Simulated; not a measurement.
LuNi$_{5}$:
```yaml
crystal:
  lattice:
    - [4.78425, 0.00000, 0.00000]
    - [-2.39213, 4.14329, 0.00000]
    - [0.00000, 0.00000, 3.90958]
  atoms:
    - { symbol: Lu, position: [0.00000, 0.00000, 0.00000] }
    - { symbol: Ni, position: [0.00000, 0.50000, 0.50000] }
    - { symbol: Ni, position: [0.50000, 0.00000, 0.50000] }
    - { symbol: Ni, position: [0.50000, 0.50000, 0.50000] }
    - { symbol: Ni, position: [0.33333, 0.66667, 0.00000] }
    - { symbol: Ni, position: [0.66667, 0.33333, 0.00000] }
```

Relaxed with r²SCAN. The run started spin-polarised and ended ferrimagnetic, with 1.97 μB per cell. Special points in fractions of this cell's reciprocal vectors: Γ (0.000, 0.000, 0.000); M (0.500, 0.000, 0.000); K (0.333, 0.333, 0.000); A (0.000, 0.000, 0.500); L (0.500, 0.000, 0.500); H (0.333, 0.333, 0.500).

Problem. List the band energies nearest the Fermi level at these points for DFT-r²SCAN with PAW potentials.

Solution. In eV from the Fermi level; about four levels below and three above (degenerate sets whole), none deeper than 8.9 eV; points with the same levels are listed once.

```
k                            below                     above
---  -----------------------------  ------------------------
Γ ↑  -1.07 -1.07 -0.45 -0.43 -0.43       1.28 1.34 1.44 1.44
M ↑        -1.22 -1.21 -0.94 -0.43            0.28 1.34 2.18
K ↑        -1.01 -1.01 -0.65 -0.44            2.12 3.11 3.11
A ↑        -0.71 -0.45 -0.39 -0.39            0.23 0.23 0.90
L ↑        -0.91 -0.49 -0.42 -0.39            0.01 2.15 2.31
H ↑        -1.05 -1.00 -0.72 -0.72            0.17 0.17 0.51
Γ ↓  -0.85 -0.85 -0.78 -0.51 -0.51            0.56 0.56 0.74
M ↓        -0.75 -0.69 -0.66 -0.50            0.45 0.56 1.89
K ↓        -0.57 -0.43 -0.43 -0.25       0.56 2.25 3.28 3.28
A ↓  -0.74 -0.74 -0.24 -0.22 -0.22       0.18 0.18 0.54 0.54
L ↓        -0.69 -0.45 -0.32 -0.10            0.07 0.18 0.53
H ↓  -0.59 -0.59 -0.58 -0.57 -0.47  0.17 0.17 0.68 0.69 0.69
```

Space group P6/mmm. The first step of the workflow began from a Materials Project structure, measured or hypothetical; the Crystallography Open Database files this formula in space group No. 191, but the cells were not matched. Whether it is the stable phase at ambient conditions was not checked. Symmetry was held in the r²SCAN relaxation; whether a distortion lowers the energy is not shown. The final state is ferrimagnetic, the only order run, not a proven ground state. Other orbital occupations within this spin state were not tried. Spin–orbit coupling is left out wherever it is not named.

Potentials: the later of the program's two PAW sets.
